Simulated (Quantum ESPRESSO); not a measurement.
## Band energies of CdI2 monolayer

```
CdI2
1.0
    4.22075     0.00000     0.00000
   -2.11037     3.65528     0.00000
    0.00000     0.00000    16.40000
Cd I
1 2
Cartesian
  0.00000   0.00000   0.00000
  0.00000   2.43685  -1.70034
  2.11037   1.21843   1.70034
```

PBEsol (pw.x of Quantum ESPRESSO, ONCV potentials, scalar-relativistic); path ΓMKΓ; energies in eV from the valence-band maximum.

```
k (1/Å)  point  band 13  band 14  band 15  band 16  band 17  band 18  band 19  band 20
-------  -----  -------  -------  -------  -------  -------  -------  -------  -------
0.00         Γ    -0.89    -0.32    -0.32    -0.01    -0.01     2.93     4.40     6.25
0.12              -0.87    -0.56    -0.40    -0.17     0.00     3.10     4.64     5.99
0.25              -1.12    -0.79    -0.59    -0.58    -0.01     3.39     5.05     5.80
0.37              -1.71    -1.06    -0.83    -0.68    -0.05     3.40     5.14     6.19
0.49              -2.24    -1.41    -1.06    -0.59    -0.11     3.12     5.18     6.29
0.61              -2.65    -1.57    -1.25    -0.52    -0.17     2.78     5.14     6.20
0.74              -2.92    -1.60    -1.37    -0.49    -0.20     2.54     5.06     6.16
0.86         M    -3.02    -1.59    -1.41    -0.48    -0.22     2.46     5.03     6.24
0.98              -2.97    -1.60    -1.59    -0.47    -0.36     2.61     5.28     6.37
1.11              -2.83    -1.97    -1.67    -0.61    -0.47     2.92     5.80     6.32
1.23              -2.62    -2.30    -1.91    -0.71    -0.52     3.11     6.12     6.12
1.36         K    -2.44    -2.44    -2.13    -0.63    -0.63     3.15     6.14     6.14
1.45              -2.51    -2.40    -1.99    -0.72    -0.53     3.15     6.03     6.23
1.54              -2.58    -2.28    -1.75    -0.81    -0.44     3.17     5.91     6.31
1.72              -2.41    -2.00    -1.25    -0.81    -0.35     3.28     5.82     6.24
1.81              -2.17    -1.86    -1.03    -0.69    -0.36     3.38     5.87     6.05
1.90              -1.83    -1.68    -0.86    -0.51    -0.38     3.47     5.82     5.87
1.99              -1.43    -1.43    -0.78    -0.36    -0.33     3.52     5.64     5.65
2.08              -1.10    -1.02    -0.78    -0.30    -0.17     3.44     5.27     5.63
2.17              -0.86    -0.75    -0.59    -0.21    -0.06     3.25     4.87     5.81
2.35         Γ    -0.89    -0.32    -0.32    -0.01    -0.01     2.93     4.40     6.25
```

The PBEsol gap is indirect, 2.45 eV, from 14 % of the way from Γ to M to M; the smallest direct gap is 2.67 eV. Another valence extremum on the path lies within 0.02 eV, too close to call. The valence-band maximum lies 6.27 eV below the vacuum level.

Without spin-orbit coupling, band edges of such heavy elements can be off by tenths of an eV.

Geometry relaxed with PBEsol.

This is a model layer cut from the bulk structure; whether it is stable on its own was not checked.
